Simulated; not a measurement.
SrSnO$_{3}$ (cubic perovskite, Pm-3m), r²SCAN in a plane-wave PAW code. The conduction-band minimum lies at Γ, with 1 equivalent valley. Second derivatives d²E/dk² of the lowest band at one valley (eV·Å²), along Cartesian directions:

```tsv
direction	d²E/dk²
[100]	33.84
[010]	33.84
[001]	33.84
[110]	33.84
[101]	33.84
[011]	33.84
```

Problem. Find the principal effective masses, the density-of-states mass and the conductivity mass.

Solution. Off-diagonal terms follow from H_xy = H[110] − (H_xx + H_yy)/2, and m*/mₑ = 7.620 eV·Å² over each eigenvalue: 0.23, 0.23, 0.23. One valley's DOS mass (m₁m₂m₃)^(1/3) = 0.23, conductivity mass 3/(Σ 1/mᵢ) = 0.23 mₑ.

Problem. What effective density of states Nc follows at 300 K for parabolic valleys?

Solution. Nc = 2.509e19 × 1 × (0.23)^(3/2) ≈ 2.8e18 cm⁻³.

A made-up cell: these elements were put on the sites of a structure type; the Crystallography Open Database files this formula in space group No. 221, but the cells were not matched. Its standing as an ambient phase is unchecked. The r²SCAN relaxation kept the symmetry of its start; its stability against distortions is not shown here. Spin–orbit coupling is left out wherever it is not named.

Potentials: the later of the program's two PAW sets.

Edges and masses are those of Kohn–Sham bands, whose gap is no quasiparticle gap.
